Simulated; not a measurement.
Phonons of a relaxed structure of CdS by density-functional perturbation theory (low response-accuracy setting, no LO–TO term) at Γ and zone-boundary points with q components 0 or ½ of the primitive reciprocal vectors. Calculation: PBE (plane waves to 420 eV, PAW, scalar-relativistic). Γ-centred k-mesh 10×10×10, Fermi–Dirac smearing 0.05 eV. The values are rounded to 5 cm⁻¹; in metals and narrow-gap cells they move by 10 % and more with mesh and smearing.

```xyz
2
Lattice="0.0000 2.9633 2.9633 2.9633 0.0000 2.9633 2.9633 2.9633 0.0000" Properties=species:S:1:pos:R:3 pbc="T T T"
S      4.4450     4.4450     4.4450
Cd     0.0000     0.0000     0.0000
```

Space group F-43m (No. 216), zinc blende type.

```json
[
 {"q": "Γ", "wavenumbers (cm⁻¹; i marks imaginary)": "0 (×3), 215 (×3)"},
 {"q": "L (½, 0, 0)", "wavenumbers (cm⁻¹; i marks imaginary)": "45 (×2), 130, 235 (×2), 280"},
 {"q": "X (½, ½, 0)", "wavenumbers (cm⁻¹; i marks imaginary)": "55 (×2), 140, 255 (×2), 270"}
]
```

**Question.** What do these wavenumbers say about the structure?

**Answer.** No instability shows at these points (nothing beyond 15i cm⁻¹, the threshold used here). Other wavevectors were not sampled, so this does not prove stability.

No spin polarisation in the result.
